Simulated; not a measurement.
Problem. Monolayer YAs4Si2 (MA2Z4 (octahedral core, outer Z over the far inner Z)-type, P-3m1 in the vacuum cell, 7 atoms) is relaxed with DFT-r²SCAN+D4 with PAW potentials. What in-plane lattice and thickness result?

Solution. a = 3.787 Å; 10.18 Å between the outermost nuclei.

Electronic character: metallic. Work function: 5.32 eV. Gap with spin–orbit coupling: none. Bader charges: As -1.32 to -0.70, Si +1.18, Y +1.68 e.

The layer was typed in or built on a layer type; whether it exists free-standing was not checked. The r²SCAN+D4 relaxation kept the symmetry of its start; its stability against distortions is not shown here. The workflow began spin-polarised and lost its moments. The cell computed holds one Y atom, so no antiferromagnetic order between Y atoms was within reach. Spin–orbit coupling is left out wherever it is not named.

Potentials: the later of the program's two PAW sets.
